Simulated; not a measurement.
A starting guess for GeMo$_{3}$:

```xyz
4
Lattice="0.0000 3.3574 3.3574 3.3574 0.0000 3.3574 3.3574 3.3574 0.0000" Properties=species:S:1:pos:R:3 pbc="T T T"
Ge     0.0000     0.0000     0.0000
Mo     3.3574     3.3574     3.3574
Mo     1.6787     1.6787     1.6787
Mo     5.0362     5.0362     5.0362
```

What pressure does DFT-PBE with PAW potentials find here?

-29.3 GPa.

Cell and atoms are relaxed under the start's symmetry. What changes?

The volume shrinks by 18.6 % and the energy changes by -389 meV/atom; space group Fm-3m. Structure at the end of this first relaxation, on a coarse k-mesh:
```xyz
4
Lattice="0.0000 3.1354 3.1354 3.1354 0.0000 3.1354 3.1354 3.1354 0.0000" Properties=species:S:1:pos:R:3 pbc="T T T"
Ge     0.0000     0.0000     0.0000
Mo     3.1354     3.1354     3.1354
Mo     1.5677     1.5677     1.5677
Mo     4.7031     4.7031     4.7031
```

A made-up cell: these elements were put on the sites of a structure type; neither database checked (COD, Materials Project) lists it. Its standing as an ambient phase is unchecked. The cell was relaxed with PBE under the symmetry of its start; whether a distortion lowers the energy is not shown. The run is not spin-polarised.

Potentials: the later of the program's two PAW sets.
